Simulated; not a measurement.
A starting guess for I:

```xyz
4
Lattice="3.5595 -2.3300 0.0000 3.5595 2.3300 0.0000 0.0000 0.0000 9.7956" Properties=species:S:1:pos:R:3 pbc="T T T"
I      3.5595    -1.6084     1.1510
I      3.5595     1.6084     8.6446
I      3.5595     0.7216     3.7468
I      3.5595    -0.7216     6.0488
```

**Question.** What pressure and largest force component does DFT-PBE+D3(BJ) with PAW potentials find here?

**Answer.** 0.3 GPa and 0.51 eV/Å.

**Question.** Cell and atoms are relaxed under the start's symmetry. What changes?

**Answer.** The volume shrinks by 2.1 % and the energy changes by -21 meV/atom; space group Cmce. Structure at the end of this first relaxation, on a coarse k-mesh:
```xyz
4
Lattice="3.6703 -2.2492 0.0000 3.6703 2.2492 0.0000 0.0000 0.0000 9.6378" Properties=species:S:1:pos:R:3 pbc="T T T"
I      3.6703    -1.4809     1.1798
I      3.6703     1.4809     8.4579
I      3.6703     0.7683     3.6390
I      3.6703    -0.7683     5.9987
```

The cell was relaxed with PBE+D3(BJ) under the symmetry of its start. Scalar-relativistic: spin–orbit coupling is off unless named, which matters more the heavier the elements.

Potentials: the later of the program's two PAW sets.
